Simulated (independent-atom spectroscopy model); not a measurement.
X-ray reflectivity of La₂O₃ / Cu / SiO₂

Model calculation of the specular X-ray reflectivity by Parratt recursion with Névot-Croce roughness and Henke factors; no beam divergence or background; θ is the grazing angle of incidence, not 2θ. Photon energy 6930.3 eV; layers from the top.

```csv
layer,density (g/cm³),thickness (nm),roughness of its top (nm)
La₂O₃,5.77,26.7,0.26
Cu,8.61,23.2,0.26
SiO₂,2.2,substrate,0.38
```

```
θ (°)  log₁₀ R
 0.07    -0.03
 0.09    -0.04
 0.11    -0.05
 0.13    -0.06
 0.15    -0.07
 0.17    -0.09
 0.19    -0.10
 0.21    -0.11
 0.23    -0.13
 0.25    -0.15
 0.27    -0.18
 0.29    -0.21
 0.31    -0.25
 0.33    -0.31
 0.35    -0.41
 0.37    -0.59
 0.39    -0.79
 0.41    -0.76
 0.43    -0.81
 0.45    -1.31
 0.47    -1.85
 0.49    -1.07
 0.51    -1.44
 0.53    -1.34
 0.55    -1.29
 0.57    -1.88
 0.59    -2.70
 0.61    -1.73
 0.63    -1.78
 0.65    -2.22
 0.67    -1.95
 0.69    -1.69
 0.71    -1.84
 0.73    -2.56
 0.75    -3.14
 0.77    -2.21
 0.79    -2.14
 0.81    -2.51
 0.83    -2.70
 0.85    -2.25
 0.87    -2.13
 0.89    -2.37
 0.91    -3.30
 0.93    -3.22
 0.95    -2.52
 0.97    -2.46
 0.99    -2.77
 1.01    -3.17
 1.03    -2.75
 1.05    -2.53
```

The reflectivity stays below one half from 0.33° on. Away from its ends the grid shows 9 minima deeper than 0.02 in log₁₀ R, and log₁₀ R is -2.5 at 1.05°.
